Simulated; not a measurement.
Relaxed-ion elastic tensor of SnSb (rock salt, Fm-3m) in GPa (Voigt order), r²SCAN (plane waves, PAW); density 6.92 g/cm³, 28.87 Å³ per atom.

```tsv
	1	2	3	4	5	6
1	134	19.4	19.4	0.0	0.0	0.0
2	19.4	134	19.4	0.0	0.0	0.0
3	19.4	19.4	134	0.0	0.0	0.0
4	0.0	0.0	0.0	20.4	0.0	0.0
5	0.0	0.0	0.0	0.0	20.4	0.0
6	0.0	0.0	0.0	0.0	0.0	20.4
```

Question: Is the crystal mechanically stable?

Answer: Yes: the smallest eigenvalue of C is 20.4 GPa.

Question: Work out the Voigt, Reuss and Hill averages.

Answer: K_V = 57.6, K_R = 57.6, K_H = 57.6; G_V = 35.1, G_R = 27.5, G_H = 31.3 GPa.

Question: Give Young's modulus, Poisson's ratio, Pugh's ratio and the universal anisotropy index.

Answer: E = 9KG/(3K + G) = 79.6 GPa; ν = 0.27; K/G = 1.84 (near the Pugh limit of 1.75, no verdict); A_U = 5G_V/G_R + K_V/K_R − 6 = 1.39.

Question: Estimate the sound speeds and the Debye temperature.

Answer: v_l = √((K + 4G/3)/ρ) = 3790 m/s, v_t = √(G/ρ) = 2130 m/s, mean 2370 m/s; Θ = (h/k)(3n/4πV)^(1/3) v_m = 230 K.

Question: Give the Zener ratio and Young's modulus along [100], [110] and [111].

Answer: A = 2C44/(C11 − C12) = 0.36; 1/E = S11 − 2(S11 − S12 − S44/2)Γ with Γ = 0, 1/4, 1/3 gives 129, 64.0, 54.8 GPa.

The workflow started from an entry of the Crystallography Open Database (COD), which files this formula under 2 space groups. Whether it is the stable phase at ambient conditions was not checked. Symmetry was held in the r²SCAN relaxation; of distortions, only those at the zone centre were tested. As this level gives no gap, shear constants depend on the k-mesh and smearing (Fermi–Dirac, 0.1 eV here). Spin–orbit coupling is left out wherever it is not named.

Potentials: the later of the program's two PAW sets.
